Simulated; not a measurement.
CaF2 (fluorite): values from a third-order Birch-Murnaghan fit to a volume scan beside measured ones. Computed values: PBEsol (plane waves to 420 eV, PAW, scalar-relativistic). CaF2 was relaxed with its symmetry unable to fall. The relaxation of CaF2 began in Pca2_1 and ended in this group.

```csv
quantity,reference,kind
Lattice constant a (Å),5.466,"measured, room temperature or unstated"
```

References as given in: M. Råsander, M. A. Moram, The Journal of Chemical Physics (2015), arXiv:1505.02379. Values not taken to low temperature hold thermal and zero-point shifts that a static calculation lacks, so small differences there are no errors of the method.

Q: What does PBEsol give, and how far is that from the reference?

A: 
| quantity | PBEsol | difference |
|---|---|---|
| Lattice constant a (Å) | 5.421 | -0.8 % |



(Under strain, the slope of the energy per volume gives the stress and its curvature an elastic modulus.)
